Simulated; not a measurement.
# Formation energy of RaS (zincblende structure)

The computed numbers are results of LDA, scalar-relativistic (no spin polarisation) in a plane-wave PAW code at 600 eV, 8×8×8 k-mesh, Gaussian smearing of 0.05 eV. The datasets are the program's generated set soft_2.

This is a trial structure: the heavier alkaline earths' oxides and chalcogenides take the rock-salt structure.

The structure is cubic, space group F-43m (No. 216). The conventional cell has a = 7.070 Å, b = 7.070 Å, c = 7.070 Å, α = 90.00°, β = 90.00°, γ = 90.00°. Ra (site symmetry -43m) is surrounded by 4 S at 3.06 Å. Around S (site symmetry -43m) lie 4 Ra at 3.06 Å. (Neighbours are counted to 15 % beyond the shortest distance.)

The elements were computed in their standard states with the same datasets, cutoff and functional (metals past bismuth relaxed, though not below 94.5 % of their measured volumes, the rest of the way estimated from pressure and bulk modulus). Absolute energies hang on the potentials; compare differences alone.

Energy of the relaxed cell (2 atoms, smearing extrapolated to zero): -15880.444 eV. Elements, in eV/atom: Ra -15007.531, S -869.493.

Q: What is the formation energy?

A: [-15880.444 − (1 × -15007.531 + 1 × -869.493)] / 2 = -1.71 eV/atom, or -165 kJ per mole of atoms.

The value is for 0 K, without zero-point energy. Uncorrected semilocal values for oxides, chalcogenides and halides often miss by tenths of an eV an atom. A negative value shows stability against the elements alone, not against other compounds or structures.

Formal charges Ra²⁺, S²⁻ balance and leave closed shells on every ion, so a band insulator is expected, and the gap is 1.90 eV.

Kohn–Sham gaps of semilocal functionals lie under measured ones, often by a third or more. Scalar-relativistic only: spin–orbit splittings of the heavy atoms' levels are missing.

Run times: 5 of the runs behind this (LDA single point; inputs of 2 atoms) took 3.5 to 13 s of wall time each (median 3.7 s), on 4 threads (processor not recorded). The program was a development build.
